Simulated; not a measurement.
**⁷³Ge fingerprints of the forms of LiTaGeO5**

Computed with an electronic-structure code: DFT, r2SCAN, plane waves and PAW, scalar-relativistic, 500 eV cutoff. Q(⁷³Ge) = -196.0 mb, I = 9/2. The cells come from the Materials Project (computed, not necessarily observed phases), with the atoms as given. Forces reach 0.2 eV/Å in them. Spin–orbit coupling is left out, which moves gradients at and beside heavy atoms (Ta) by some per cent and at some sites by far more.

Q: A calculated ⁷³Ge parameter set reads: |C_Q| = 12.8 MHz, η = 0.61. Which structure does it belong to?
A. P2_1/c, 32 atoms in the cell run; Ge site: 4 O at 1.74–1.75 Å
B. C2/c, 16 atoms in the cell run; Ge site: 4 O at 1.75 Å

A: B. LiTaGeO5 in C2/c gives |C_Q| = 12.8 MHz, η = 0.61; there Ge has 4 O at 1.75 Å. LiTaGeO5 in P2_1/c gives |C_Q| = 15.8 MHz, η = 0.25; there Ge has 4 O at 1.74–1.75 Å.

Of two timed runs behind this, the shorter needed 30 s of wall time and the longer 92 s, on one thread of Intel Xeon 6975P-C (Granite Rapids) or Intel Xeon Platinum 8488C (Sapphire Rapids). Shared hosts; development build.
